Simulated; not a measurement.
CoSi:
```yaml
crystal:
  lattice:
    - [4.35036, 0.00000, 0.00000]
    - [0.00000, 4.35036, 0.00000]
    - [0.00000, 0.00000, 4.35036]
  atoms:
    - { symbol: Co, position: [0.85426, 0.64574, 0.35426] }
    - { symbol: Co, position: [0.64574, 0.35426, 0.85426] }
    - { symbol: Co, position: [0.35426, 0.85426, 0.64574] }
    - { symbol: Co, position: [0.14574, 0.14574, 0.14574] }
    - { symbol: Si, position: [0.15690, 0.34310, 0.65690] }
    - { symbol: Si, position: [0.34310, 0.65690, 0.15690] }
    - { symbol: Si, position: [0.65690, 0.15690, 0.34310] }
    - { symbol: Si, position: [0.84310, 0.84310, 0.84310] }
```

Relaxed with LDA.

Question: Decompose the optical modes at the zone centre into irreducible representations, and say which are infrared and Raman allowed.

Answer: Point group 23: Γ_opt = 2A + 2E + 5T. Infrared: T. Raman: A, E, T.

Question: Assign frequencies (DFPT, the unnamed program at the LDA level (PAW)).

Answer: A 203, E 222, T 239, T 261, T 328, E 331, T 373, A 378, T 444 cm⁻¹.

Space group P2_13. The LDA relaxation kept the symmetry of its start; phonons on a q-mesh show no instability. No spin polarisation was allowed. As this level gives no gap, phonon frequencies hold no LO–TO term and depend on the k-mesh and smearing (Fermi–Dirac, 0.1 eV here).

Potentials: the later of the program's two PAW sets.
